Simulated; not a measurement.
Zn2SeS:
```
Zn2SeS
1.0
    1.94217     1.12131     6.35043
   -1.94217     1.12131     6.35043
    0.00000    -2.24262     6.35043
Zn Se S
2 1 1
Cartesian
  0.00000   0.00000   0.07455
  0.00000   0.00000   9.45424
  0.00000   0.00000  11.89446
  0.00000   0.00000   2.39035
```

Relaxed with PBEsol. Special points in fractions of this cell's reciprocal vectors: Γ (0.000, 0.000, 0.000); T (0.500, 0.500, 0.500); H2 (0.813, 0.187, 0.500); H0 (0.500, -0.187, 0.187); L (0.500, 0.000, 0.000); S0 (0.344, -0.344, 0.000); S2 (0.656, 0.000, 0.344); F (0.500, 0.000, 0.500).

**Question.** List the band energies nearest the valence-band maximum at these points for PBEsol with spin–orbit coupling in a plane-wave PAW code.

**Answer.** In eV from the valence-band maximum; about four levels below and three above (degenerate sets whole), none deeper than 8.9 eV; points with the same levels are listed once.

```
k                     below                above
--  -----------------------  -------------------
Γ     -0.14 -0.14 0.00 0.00  1.31 1.31 2.65 2.65
T   -0.49 -0.49 -0.24 -0.24  2.52 2.52 3.06 3.06
H2  -2.18 -2.15 -1.87 -1.84       3.84 3.86 3.91
L   -2.28 -2.28 -1.59 -1.59  3.43 3.43 3.85 3.85
S0  -2.24 -2.21 -1.88 -1.85       3.64 3.64 4.60
F   -1.22 -1.22 -1.05 -1.05  2.54 2.54 2.71 2.71
```

Space group R3m. The first step of the workflow began from a Materials Project structure, measured or hypothetical; the Crystallography Open Database copy checked does not list it. Whether it is the stable phase at ambient conditions was not checked. The PBEsol relaxation kept the symmetry of its start; of distortions, only those at the zone centre were tested.

Potentials: the later of the program's two PAW sets.
